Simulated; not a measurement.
Unnamed-code input:

Unnamed-code input:
```yaml
crystal:
  lattice:
    - [3.118410173, 0.0, 0.0]
    - [0.0, 3.118410173, 0.0]
    - [0.0, 0.0, 3.118410173]
  atoms:
    - { symbol: Al, position: [0.0, 0.0, 0.0] }
    - { symbol: P, position: [0.5, 0.5, 0.5] }
kpoints:
  mp_grid: { grid: [13, 13, 13] }
basis: { xc_grid: 2 }
hamiltonian:
  xc: pbe
  pseudopotentials: { paw: { folder: ./paw }, kind: paw }
scf:
  occupations: { method: gaussian, width: 0.05 }
relax:
  f_tol: 0.01
  max_steps: 60
  cell: { stress_tol: 0.015 }
output: { eigenvalues: true }
```

Output (shortened):

```
Relaxation: its limit of steps is 60 (relax.max_steps)
Pseudopotentials: kind: paw
Pseudopotential: Al, paw, valence charge 3
Pseudopotential: P, paw, valence charge 5
Functional definition: PBE
Crystal: 2 atoms, lattice volume = 30.325 Å³
Basis set: ecut = 420 eV, 619 PW (Γ), exchange–correlation on 48×48×48 points (8 copies of the dense FFT grid, shifted against one another)
Bands: 8, of which v1, the nominal top of the filled ones, is band 4 counted from 1 (3 counted from 0)
Symmetry: 48 space group operations
Space group: Pm-3m (ITA 221), of the structure as read, at distance tolerance 3.1e-5 Å
k-points: 84 of 2197
Initial density: superposition of atomic densities (chi_scale 0.1, normalization cell, long waves kept (reshape's long-wave potential 0.00 eV rms))
Initial wavefunctions: pseudopotential atomic-orbital guess
Eigensolver: davidson
Functional: x = pbe(κ = 0.804, μ = 0.2195149727645171), c = pbe(β = 0.06672455060314922)
SCF iter   1: F=—  HF=-1293.016588 eV  |F-HF|=—  |Δ(HF+E_count)|=         —  Δρ=2.10e-2  dr2=1.76e-1  ethr=3.10e-3  ⟨swp⟩=6.3  Hψ=5969  notcnv=0
all-band conjugate gradients solve this SCF's bands
preconditioner: auto → none
SCF iter   2: F=—  HF=-1292.989263 eV  |F-HF|=—  |Δ(HF+E_count)|=   2.73e-2  Δρ=1.34e-2  dr2=6.67e-2  ethr=2.20e-3  ⟨swp⟩=1.1  Hψ=1353  notcnv=0  defer=1
SCF iter   3: F=—  HF=-1292.961491 eV  |F-HF|=—  |Δ(HF+E_count)|=   2.78e-2  Δρ=2.76e-3  dr2=4.82e-3  ethr=8.34e-4  ⟨swp⟩=2.1  Hψ=988  notcnv=0  defer=15
SCF iter   4: F=—  HF=-1292.959902 eV  |F-HF|=—  |Δ(HF+E_count)|=   1.59e-3  Δρ=3.99e-4  dr2=2.19e-5  ethr=6.02e-5  ⟨swp⟩=2.5  Hψ=1048  notcnv=0  defer=15
SCF iter   5: F=—  HF=-1292.959886 eV  |F-HF|=—  |Δ(HF+E_count)|=   1.67e-5  Δρ=1.29e-4  dr2=8.60e-6  ethr=2.73e-7  ⟨swp⟩=2.6  Hψ=1004  notcnv=0  defer=15
SCF iter   6: F=-1292.959883 eV  HF=-1292.959883 eV  |F-HF|=3.80e-8  |Δ(HF+E_count)|=   2.66e-6  Δρ=1.10e-5  dr2=5.95e-8  ethr=1.25e-9  ⟨swp⟩=5.0  Hψ=4051  notcnv=0
SCF 1 converged in 6 iterations: F = -1292.959883 eV  dr2 = 5.95e-8
relax step   1: F+E_penalty+E_count = -1292.95988285 eV  Δ(F+E_penalty+E_count) = +0.000e0 eV  max|allowed force component| = 0.0 eV/Å  Δτ_max = 0.0000 Å  P = +0.066 GPa  Ω = 30.325 Å³  (6 SCF iters, dr2 threshold 1.00e-7 eV, accepted)
density extrapolation: transplant  |δρ|_rms = 1.886e-2 e/Å³  SAD shift = 1.954e-4 e/Å³
Crystal: 2 atoms, lattice volume = 30.345 Å³
Initial density: handed on by an earlier stage of this run
Initial wavefunctions: those handed on with the density
iter 1 solved again at ethr=5.83e-10 eV; its pass at ethr=3.10e-3 eV (dr2=4.66e-8 eV) is discarded
SCF iter   1: F=—  HF=-1292.959890 eV  |F-HF|=—  |Δ(HF+E_count)|=         —  Δρ=1.30e-5  dr2=5.80e-8  ethr=5.83e-10  ⟨swp⟩=2.3  Hψ=6181  notcnv=0
preconditioner: auto → none
SCF iter   2: F=—  HF=-1292.959885 eV  |F-HF|=—  |Δ(HF+E_count)|=   5.26e-6  Δρ=6.17e-6  dr2=9.65e-9  ethr=1.35e-10  ⟨swp⟩=3.6  Hψ=3223  notcnv=0
SCF iter   3: F=-1292.959885 eV  HF=-1292.959885 eV  |F-HF|=3.43e-9  |Δ(HF+E_count)|=   1.77e-8  Δρ=2.72e-6  dr2=4.29e-9  ethr=1.21e-10  ⟨swp⟩=4.0  Hψ=1958  notcnv=0
SCF 2 converged in 3 iterations: F = -1292.959885 eV  dr2 = 4.29e-9
relax step   2: F+E_penalty+E_count = -1292.95988466 eV  Δ(F+E_penalty+E_count) = -1.801e-6 eV  max|allowed force component| = 0.0 eV/Å  Δτ_max = 0.0000 Å  P = +0.007 GPa  Ω = 30.345 Å³  energy of the carried Pulay correction = -2.854e-6 eV  (3 SCF iters, dr2 threshold 1.08e-8 eV, accepted)
Crystal: 2 atoms, lattice volume = 30.345 Å³
Initial wavefunctions: pseudopotential atomic-orbital guess (no wavefunctions were taken with the density)
iter 1 solved again at ethr=1.90e-7 eV; its pass at ethr=3.10e-3 eV (dr2=1.52e-5 eV) is discarded
SCF iter   1: F=—  HF=-1292.959892 eV  |F-HF|=—  |Δ(HF+E_count)|=         —  Δρ=3.71e-6  dr2=7.89e-9  ethr=1.90e-7  ⟨swp⟩=3.0  Hψ=8028  notcnv=0
preconditioner: auto → none
SCF iter   2: F=—  HF=-1292.959887 eV  |F-HF|=—  |Δ(HF+E_count)|=   4.89e-6  Δρ=1.49e-6  dr2=1.19e-9  ethr=9.86e-11  ⟨swp⟩=2.4  Hψ=1067  notcnv=0
SCF iter   3: F=—  HF=-1292.959887 eV  |F-HF|=—  |Δ(HF+E_count)|=  4.37e-10  Δρ=4.05e-7  dr2=4.66e-11  ethr=1.49e-11  ⟨swp⟩=2.2  Hψ=941  notcnv=0
SCF iter   4: F=—  HF=-1292.959887 eV  |F-HF|=—  |Δ(HF+E_count)|=  2.98e-11  Δρ=2.33e-7  dr2=3.14e-11  ethr=1.00e-12  ⟨swp⟩=2.1  Hψ=937  notcnv=0
SCF iter   5: F=—  HF=-1292.959887 eV  |F-HF|=—  |Δ(HF+E_count)|=  9.09e-12  Δρ=1.05e-7  dr2=5.90e-12  ethr=1.00e-12  ⟨swp⟩=1.0  Hψ=672  notcnv=0
SCF iter   6: F=-1292.959887 eV  HF=-1292.959887 eV  |F-HF|=2.27e-13  |Δ(HF+E_count)|=  1.82e-12  Δρ=3.49e-8  dr2=6.02e-13  ethr=1.00e-12  ⟨swp⟩=5.5  Hψ=2835  notcnv=0
SCF 3 converged in 6 iterations: F = -1292.959887 eV  dr2 = 6.02e-13
relax step   3: F+E_penalty+E_count = -1292.95988709 eV  Δ(F+E_penalty+E_count) = -2.437e-6 eV  max|allowed force component| = 0.0 eV/Å  Δτ_max = 0.0000 Å  P = +0.007 GPa  Ω = 30.345 Å³  stress off target by 7.13e-3 GPa  SCF on the basis re-selected at this cell (its energy is not comparable with the rows above)  (6 SCF iters)
basis re-selected at this cell: Δ(F+E_penalty+E_count) = -2.437e-6 eV, ΔP = +0.000 GPa vs the last step
the relaxation is at rest under the 48 symmetry operations that the run kept from its start: a minimum is not shown …
SCF converged after 6 iterations
Stability not checked (too_few_readings)
Free energy (F): -1292.959887 eV
Harris-Foulkes:  -1292.959887 eV  (|F-HF|=2.27e-13)
Internal energy: -1292.958244 eV  (E = F + TS)
E sigma→0 (E₀):  -1292.959066 eV
Entropy (-TS):   -0.001643 eV (-0.821 meV/atom)
Fermi energy:    9.528716 eV
--- Per-component energies (eV) ---
  E_band       = 31.795915
  E_kinetic    = 91.573213
  E_local      = -20.248289  (includes V_loc(G=0)·N_el)
  E_nonlocal   = 42.130765
  E_hartree    = 10.082484
  E_xc         = -110.932353
  E_vxc        = -90.781472  (∫ρ·V_xc dr)
  E_paw        = -1027.354007  (= ΣΔE_a)
  E_vpaw       = -11.043272  (= ΣTr[D̂ρ^β])
  E_aug_tail   = -0.000003  (compensation charges beyond the density's cutoff)
  E_ewald      = -278.210056
  E_smearing   = -0.001643  (= −TS)
  E_closure    = 0.000000  (closes the sum)
  Σ components = -1292.959887   (vs F -1292.959887, Δ=0.00e0)
  [band-id]    e_kinetic+e_local+e_nonlocal+2·e_hartree+e_vxc+e_vpaw+e_augmentation_tail = 31.795911   (vs E_band 31.795915, Δ=-4.08e-6)
--- Forces (eV/Å), atoms counted from 1 ---
  atom   1  Al     0.00000000     0.00000000     0.00000000
  atom   2  P      0.00000000     0.00000000     0.00000000
  max |Σ_I F_I| component: 0.0 eV/Å
--- Stress (GPa, compression-positive) ---
        0.007129       0.000000       0.000000
        0.000000       0.007129       0.000000
        0.000000       0.000000       0.007129
  P = ⅓ Tr σ = 0.0071 GPa (0.071 kbar)
  The stress holds the Pulay correction. Without it, at fixed plane waves, as pw.x and ABINIT print it: P = -0.0153 GPa
  The stress includes an estimate of the error left by incomplete SCF convergence (largest component 0.0000 GPa).
--- Band table (eV; the first three rows and the last of 84) ---
  k-point 0: bands = ["-4.6488", "8.7160", "8.7160", "8.7160", "10.5308", "12.3970", "12.3970", "21.3619"]
  k-point 1: bands = ["-4.5682", "7.6707", "8.7809", "8.7809", "10.9525", "12.4857", "13.2220", "20.3443"]
  k-point 2: bands = ["-4.3289", "6.0121", "8.9722", "8.9722", "11.3533", "12.7514", "15.0404", "18.9437"]
  k-point 83: bands = ["1.6215", "5.5681", "5.6547", "5.6547", "8.6038", "8.7200", "8.7200", "11.1186"]
  band table: 8 of 8 bands, residual norms ≤ 1.0e-3 eV
--- Relaxed structure (2 steps of the walk, 2 accepted, 1 SCFs on fresh bases) ---
  F+E_penalty+E_count = -1292.95988709 eV   max|allowed force component| = 0.0 eV/Å   (the final SCF, on the basis selected at the relaxed cell)
to start a new deck from the relaxed geometry:
  cell:  # Å, volume = 30.3453 Å³
    - [3.1191080627742416, 0.0, 0.0]
    - [0.0, 3.1191080627742416, 0.0]
    - [0.0, 0.0, 3.1191080627742416]
  atoms:
    - { symbol: Al, position: [-1.256727927116218e-88, 0.0, 0.0] }
    - { symbol: P, position: [0.5, 0.5, 0.5] }
```

Cost: about 6 core-seconds (a rough figure) on shared cores.

The start of the workflow was typed in or built on a structure type; neither database checked (COD, Materials Project) lists it. It is not the phase usual at ambient conditions (space group No. 216). Symmetry was held in the PBE relaxation; its stability against distortions is not shown here.

Potentials: the earlier of the program's two PAW sets.

The unnamed code is a plane-wave DFT program.
